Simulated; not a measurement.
CdSiN2:
```yaml
crystal:
  lattice:
    - [1.44697, 0.83541, 5.46550]
    - [-1.44697, 0.83541, 5.46550]
    - [0.00000, -1.67082, 5.46550]
  atoms:
    - { symbol: Cd, position: [0.00000, 0.00000, 0.00000] }
    - { symbol: Si, position: [0.50000, 0.50000, 0.50000] }
    - { symbol: N, position: [0.77374, 0.77374, 0.77374] }
    - { symbol: N, position: [0.22626, 0.22626, 0.22626] }
```

Relaxed with PBEsol. Special points in fractions of this cell's reciprocal vectors: Γ (0.000, 0.000, 0.000); T (0.500, 0.500, 0.500); H2 (0.818, 0.182, 0.500); H0 (0.500, -0.182, 0.182); L (0.500, 0.000, 0.000); S0 (0.341, -0.341, 0.000); S2 (0.659, 0.000, 0.341); F (0.500, 0.000, 0.500).

Task: List the band energies nearest the valence-band maximum at these points for plane-wave PAW PBEsol.

Result: In eV from the valence-band maximum; about four levels below and three above (degenerate sets whole), none deeper than 8.9 eV; points with the same levels are listed once.

```csv
k,below,above
Γ,-1.31 -1.31 -0.76 -0.76,1.26 5.45 6.98
T,-1.54 -1.54 -0.55 -0.55,3.85 5.03 6.19
H2,-5.24 -4.00 -1.40 -1.39,4.26 4.87 6.09
L,-3.34 -3.29 -2.43 -1.30,3.51 4.50 5.03
S0,-5.21 -4.06 -1.42 -1.40,4.25 5.45 5.66
F,-3.75 -3.25 -0.69 -0.58,2.25 2.73 6.23
```

Space group R-3m. The start of the workflow was typed in or built on a structure type; neither database checked (COD, Materials Project) lists it. Its standing as an ambient phase is unchecked. The PBEsol relaxation kept the symmetry of its start; of distortions, only those at the zone centre were tested. Spin–orbit coupling is left out wherever it is not named.

Potentials: the earlier of the program's two PAW sets. The files were generated under PBE; for other functionals the program regenerates the frozen cores, and for LDA and PBEsol the local potential too.
